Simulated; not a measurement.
The relaxed structure here is a generated cell of NiSb: the first start was made by placing the elements on the sites of a structure type, and the end was not matched to a known phase here, so it may be hypothetical.

One starting cell of NiSb (a generated trial cell of NiSb in the CoSn structure type) was relaxed twice with the program (plane waves, PAW, scalar-relativistic): with PBEsol at 420 eV and with PBE at 420 eV. The PBEsol result:

NiSb is taken in the hexagonal space group P6/mmm (No. 191), Pearson symbol hP6. Lattice parameters: a = 5.395 Å, b = 5.395 Å, c = 4.102 Å, α = 90.00°, β = 90.00°, γ = 120.00°. Ni on 3f is coordinated by 6 Sb at 2.575–2.698 Å and 4 Ni at 2.698 Å. Sb1 on 1a sees 6 Ni at 2.698 Å. Sb2 on 2d sees 6 Ni at 2.575 Å and 3 Sb at 3.115 Å. (Neighbours: up to the widest gap in distance over summed covalent radii, below 1.35, at either atom; cation-cation and far metal-metal contacts left out.)

```
quantity                          PBEsol         PBE
--------------------------------  ------  ----------
space group                       P6/mmm      P6/mmm
volume (Å³/atom)                   17.24  (withheld)
a (Å)                              5.395  (withheld)
c (Å)                              4.102  (withheld)
gap (eV, no spin-orbit coupling)    0.00  (withheld)
```

Fill in the PBE column.


- volume (Å³/atom), PBE: 18.10
- a (Å), PBE: 5.489
- c (Å), PBE: 4.162
- gap (eV, no spin-orbit coupling), PBE: 0.00

Both levels end in the same structure; PBE's volume is 5.0 % larger. Neither column is exact.

No spin polarisation in the result. The relaxed primitive cell holds an odd number of electrons. A magnetic state may lie lower.

The run could not lose the symmetry of its start; a randomly shaken copy of 12 atoms returns to this structure.

All atoms sit on sites fixed by symmetry, so only the cell could relax.

The program is a first-principles code.
